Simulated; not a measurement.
Property card for two-dimensional NbN4Si2

NbN$_{4}$Si$_{2}$:
```xyz
7
Lattice="2.9660 0.0000 0.0000 -1.4830 2.5686 0.0000 0.0000 0.0000 40.0000" Properties=species:S:1:pos:R:3 pbc="T T F"
N      0.0000     1.7124    16.4967
Si     1.4830     0.8562    16.9900
N      1.4830     0.8562    18.7400
Nb     0.0000     0.0000    20.0000
N      1.4830     0.8562    21.2600
Si     1.4830     0.8562    23.0100
N      0.0000     1.7124    23.5033
```
The run is spin-polarised; directions of the spins, atom by atom: 0 0 0 ↓ 0 0 0.
Free-standing layer in the xy plane with vacuum along z and no interaction between images.

Method: DFT-PBE with PAW potentials. Lattice and atoms are relaxed at this level; other levels are named.

Structure:

| Quantity | Result |
|---|---|
| In-plane lattice | a = 2.966 Å |
| Distance between the outermost nuclei | 7.01 Å |

Electronic structure:

| Property | Result |
|---|---|
| Electronic character | metallic |
| Work function | 5.64 eV |

Magnetism:

| Item | Value |
|---|---|
| Magnetic order | ferromagnetic |
| Net moment | 0.06 μB per atom |

Space group P-6m2 (MA2Z4 (prismatic core, outer Z over the empty site)-type). The layer was typed in or built on a layer type; whether it exists free-standing was not checked. The cell was relaxed with PBE under the symmetry of its start; its stability against distortions is not shown here. Magnetic state: ferromagnetic, the only order run, not a proven ground state. The cell computed holds one magnetic atom, so no antiferromagnetic order was within reach. No Hubbard U is applied.

Potentials: the later of the program's two PAW sets.
